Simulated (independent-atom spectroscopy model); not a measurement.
**X-ray reflectivity of CeO₂ / SrTiO₃ / TaN / Au / Al₂O₃**

Model calculation of the specular X-ray reflectivity by Parratt recursion with Névot-Croce roughness and Henke factors; no beam divergence or background; θ is the grazing angle of incidence, not 2θ. Photon energy 8047.8 eV; layers from the top.

| layer | density (g/cm³) | thickness (nm) | roughness of its top (nm) |
| --- | --- | --- | --- |
| CeO₂ | 6.68 | 36.4 | 0.75 |
| SrTiO₃ | 4.98 | 1.72 | 0.57 |
| TaN | 13.94 | 39.2 | 0.54 |
| Au | 18 | 14 | 0.99 |
| Al₂O₃ | 3.95 | substrate | 0.85 |

(θ (°), log₁₀ R): (0.060, -0.02), (0.070, -0.03), (0.080, -0.03), (0.090, -0.03), (0.100, -0.04), (0.110, -0.04), (0.120, -0.05), (0.130, -0.05), (0.140, -0.06), (0.150, -0.06), (0.160, -0.07), (0.170, -0.07), (0.180, -0.08), (0.190, -0.08), (0.200, -0.09), (0.210, -0.10), (0.220, -0.10), (0.230, -0.11), (0.240, -0.12), (0.250, -0.13), (0.260, -0.14), (0.270, -0.16), (0.280, -0.17), (0.290, -0.19), (0.300, -0.21), (0.310, -0.24), (0.320, -0.28), (0.330, -0.34), (0.340, -0.42), (0.350, -0.53), (0.360, -0.62), (0.370, -0.69), (0.380, -0.82), (0.390, -1.09), (0.400, -1.24), (0.410, -1.01), (0.420, -0.87), (0.430, -0.92), (0.440, -1.20), (0.450, -2.05), (0.460, -2.02), (0.470, -1.26), (0.480, -1.08), (0.490, -1.09), (0.500, -1.29), (0.510, -1.65), (0.520, -2.05), (0.530, -4.09), (0.540, -1.93), (0.550, -1.72)

The reflectivity stays below one half from 0.33° on. Away from its ends the grid shows 3 minima deeper than 0.02 in log₁₀ R, and log₁₀ R is -1.7 at 0.55°.
